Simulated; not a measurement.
TaN (rock salt), relaxed with LDA (plane waves, PAW): a = 4.3476 Å, b = 4.3476 Å, c = 4.3476 Å, α = 90.00°, β = 90.00°, γ = 90.00°.

| Item | Value |
|---|---|
| ΔH_f (eV/atom) | -1.23 |
| B₀ by P(V) fit (GPa) | 376 |
| K_Hill (GPa) | 376 |
| G_Hill (GPa) | 144 |
| highest Γ mode, no LO–TO term (cm⁻¹) | 424 |
| Θ_D (K) | 465 |

**Question.** The same phase is relaxed and computed with PBEsol in the same code. What are the cell and these values now?

**Answer.** a = b = c = 4.3747 Å, α = β = γ = 90.00°.

- ΔH_f (eV/atom) = -1.04
- B₀ by P(V) fit (GPa) = 357
- K_Hill (GPa) = 357
- G_Hill (GPa) = 135
- highest Γ mode, no LO–TO term (cm⁻¹) = 411
- Θ_D (K) = 452

Not the usual ambient phase: TaN, rock salt. All cells were relaxed under the symmetry of their starts (and spin orders); stability against distortions was not tested throughout. Named crystals with no word on spin ran without spin polarisation. Spin–orbit coupling is left out wherever it is not named.

Potentials: the earlier of the program's two PAW sets. The files were generated under PBE; for other functionals the program regenerates the frozen cores, and for LDA and PBEsol the local potential too.

The program is a plane-wave DFT code.

Formation energies count from the lowest solids of the elements computed at the same level, not from gases.
